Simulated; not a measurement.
CoPdO2 (PdCoO2, delafossite type, space group R-3m)

```yaml
crystal:
  lattice:
    - [1.41288, 0.81572, 5.91810]
    - [-1.41288, 0.81572, 5.91810]
    - [0.00000, -1.63145, 5.91810]
  atoms:
    - { symbol: Pd, position: [0.00000, 0.00000, 0.00000] }
    - { symbol: Co, position: [0.50000, 0.50000, 0.50000] }
    - { symbol: O, position: [0.11264, 0.11264, 0.11264] }
    - { symbol: O, position: [0.88736, 0.88736, 0.88736] }
```

This relaxed cell (volume V₀) is scaled evenly in all directions, its shape held. The atoms relax within the cell's symmetry.

All values below come from r2SCAN (plane waves to 500 eV, PAW, scalar-relativistic). k mesh 17×17×17 (Γ-centred), Fermi-Dirac smearing 0.05 eV. The energy includes the smearing's −TS. Stress and pressure are positive under compression. With the shape held, the modulus is that of even scaling; a crystal free to change shape is softer. CoPdO2 is run without spin polarisation and with no Hubbard U. CoPdO2 was placed on the delafossite prototype, the structure in which this metallic oxide is known to form. CoPdO2 was relaxed with its symmetry unable to fall. ΔE is measured from the relaxed starting cell. The last digit holds for this mesh only.

```
V (Å³/atom)  ΔE (meV/atom)
-----------  -------------
9.208                 92.2
9.464                 49.2
9.720                 20.7
9.975                  4.9
10.231                 0.0
10.487                 4.5
10.743                17.0
10.998                36.6
11.254            withheld
```

**Question.** Fit a third-order Birch-Murnaghan form (E₀, V₀, B₀, B₀′ free) to the given rows and predict ΔE at V = 11.254.

**Answer.** Least squares on the 8 given rows: ΔE = E₀ + (9V₀B₀/16)·y²·[2 + (B₀′ − 4)y], y = (V₀/V)^(2/3) − 1, with V₀ = 10.232 Å³/atom, B₀ = 235.1 GPa (160.2 GPa = 1 eV/Å³; the term in eV is multiplied by 1000), B₀′ = 4.84, E₀ = -0.01 meV/atom; root-mean-square residual 0.06 meV/atom. At 11.254 the fit gives 62.2 meV/atom; the calculation gives 62.1 meV/atom, so the extrapolation is off by 0.1 (+0.2 %). For the pressure the fit gives -17.8 GPa against the computed -17.7 GPa.

(A scan under strain: stresses follow from slopes of the energy per volume, elastic moduli from its curvatures.)
